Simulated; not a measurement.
### Question
Each is relaxed and computed with PBE (plane waves, PAW). Which is the only metal?
A) TiGe, rock salt
B) BaTiO3, cubic perovskite
C) CoLi7Nb7O24Ti, P1 (Pearson symbol aP40)
D) LiBr, rock salt

### Answer
A, TiGe, rock salt. TiGe: metal; CoLi7Nb7O24Ti: gap 0.59 eV; LiBr: gap 4.91 eV; BaTiO3: gap 1.78 eV (indirect). Spin orders computed, not proven ground states: CoLi7Nb7O24Ti, P1 (Pearson symbol aP40) ferromagnetic. Constructed cells (a structure type filled with these elements, in neither database checked): TiGe, rock salt. Typed or built starts, not in the databases checked: CoLi7Nb7O24Ti, P1 (Pearson symbol aP40). Not the usual ambient phase: BaTiO3, cubic perovskite. Unstable at this level: BaTiO3, cubic perovskite. All cells were relaxed under the symmetry of their starts (and spin orders); stability against distortions was not tested throughout. Rows with no word on spin ran without spin polarisation. No Hubbard U is applied. Spin–orbit coupling is left out wherever it is not named.

Potentials: the later of the program's two PAW sets.
